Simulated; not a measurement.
## LuTlTe2 in 6 trial structures

LuTlTe2 was placed in 6 structures, taken from a database of computed structures, borrowed from other compounds or built from prototypes, and relaxed with PBEsol and then r2SCAN+rVV10, symmetry kept. Energies are static, from a final single point; gaps are the least over its mesh and special points. Computed values for non-magnetic cells; some structures come from databases, others from prototypes and may be hypothetical.

```tsv
start	ends in	volume (Å³/atom)	energy, r2SCAN+rVV10 (meV/atom)	gap, r2SCAN+rVV10 (eV)	shaken (PBEsol)
database cell R-3m (4 atoms)	R-3m	32.96	0	0.77	returns (8 atoms)
InAgSe2 type (No. 160)	R3m	44.28	383	1.84	falls 332 meV
RbScO2 type (No. 194)	P6_3/mmc	32.78	120	0.19	returns (8 atoms)
CaCeN2 type (No. 123)	P4/mmm	31.05	275	metal	returns (8 atoms)
LiScO2 type (No. 141)	I4_1/amd	32.33	145	0.79	returns (8 atoms)
MgZrN2 type (No. 141)	I4_1/amd	32.32	145	0.79	returns (8 atoms)
```
Energies count from the lowest cell; the last column tells what a randomly displaced small cell does when relaxed without symmetry, which tests only the distortions that fit it.

Of the symmetric cells the lowest is the one started from database cell R-3m (4 atoms), which ends in R-3m (No. 166), 120 meV an atom below the next (RbScO2 type (No. 194)). Other structures, not tried here, could lie lower.

The start from LiScO2 type (No. 141) relaxes into the same structure as MgZrN2 type (No. 141). The cells shaken are PBEsol's, whose volumes can differ from those tabled by ten per cent. The falls are PBEsol's, in meV an atom on the shaken cell's own mesh; a cell that falls isn't a minimum, and its place in the table may change once it distorts.

The cells in order of energy (the first three):
- database cell R-3m (4 atoms): R-3m, 32.96 Å³ an atom. Lu has 6 Te at 3.03 Å; Tl has 6 Te at 3.43 Å; Te has 3 Lu at 3.03 Å and 3 Tl at 3.43 Å.
- RbScO2 type (No. 194): P6_3/mmc, 32.78 Å³ an atom. Around Lu lie 6 Te at 3.05 Å; around Tl lie 6 Te at 3.43 Å; around Te lie 3 Lu at 3.05 Å and 3 Tl at 3.43 Å.
- MgZrN2 type (No. 141): I4_1/amd, 32.32 Å³ an atom. Lu is surrounded by 6 Te at 2.97–3.19 Å; Tl is surrounded by 6 Te at 3.19–3.43 Å; Te is surrounded by 3 Lu at 2.97–3.19 Å and 3 Tl at 3.19–3.43 Å.

The lowest symmetric cell:
```xyz
4
Lattice="2.1696 1.2526 8.0857 -2.1696 1.2526 8.0857 0.0000 -2.5052 8.0857" Properties=species:S:1:pos:R:3 pbc="T T T"
Lu    0.0000    0.0000   12.1286
Tl    0.0000    0.0000    0.0000
Te    0.0000    0.0000   18.5096
Te    0.0000    0.0000    5.7476
```

Spin-orbit coupling is left out; in compounds of Pb, Bi, Tl or Hg it can lower a gap by up to about 1 eV, split its edges or invert the bands.

Wall times with 4 to 8 atoms in the input: r2SCAN+rVV10 single point (6 runs), 11 s to 2.8 min each; r2SCAN+rVV10 relaxation (6 runs), 37 s to 6.1 min each; PBEsol relaxation (12 runs), 8.5 s to 23 min each. They ran on 2 to 4 threads of various AMD EPYC, Arm Neoverse and Intel Xeon processors. Launch command of the longest: `dft run input.yaml --threads 2 --pin off --max-ram 2211MiB --backend cpu --events-out ev --progress --plain --runs-dir out`. The times give a sense of scale, and aren't a controlled comparison. The hosts were shared, so the times are rough. The program was a development build.
